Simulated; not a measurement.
AlPt₃C:
```
AlPt3C
1.0
    4.15230     0.00000     0.00000
    0.00000     4.15230     0.00000
    0.00000     0.00000     4.15230
Al Pt C
1 3 1
Direct
  0.00000   0.00000   0.00000
  0.00000   0.50000   0.50000
  0.50000   0.00000   0.50000
  0.50000   0.50000   0.00000
  0.50000   0.50000   0.50000
```

Relaxed with r²SCAN. Special points in fractions of this cell's reciprocal vectors: Γ (0.000, 0.000, 0.000); X (0.000, 0.500, 0.000); M (0.500, 0.500, 0.000); R (0.500, 0.500, 0.500).

Task: List the band energies nearest the Fermi level at these points for plane-wave PAW r²SCAN.

Result: In eV from the Fermi level; about four levels below and three above (degenerate sets whole), none deeper than 8.9 eV; points with the same levels are listed once.

| k | below | above |
|---|---|---|
| Γ | -1.17 -1.12 -1.12 -1.12 | 1.15 1.15 1.15 |
| X | -2.50 -1.11 -0.32 -0.32 | 1.32 3.21 3.85 3.85 |
| M | -2.48 -1.83 -0.58 -0.58 | 1.01 2.23 4.98 |
| R | -2.64 -2.64 -1.35 -1.35 -1.35 | 0.97 0.97 0.97 |

Space group Pm-3m (anti-perovskite). The start of the workflow was typed in or built on a structure type; neither database checked (COD, Materials Project) lists it. Its standing as an ambient phase is unchecked. The r²SCAN relaxation kept the symmetry of its start. At this level the phase is mechanically unstable. No spin polarisation was allowed. Its formation energy is positive at this level, so this hypothetical compound is unstable against the elements. Spin–orbit coupling is left out wherever it is not named.

Potentials: the later of the program's two PAW sets.
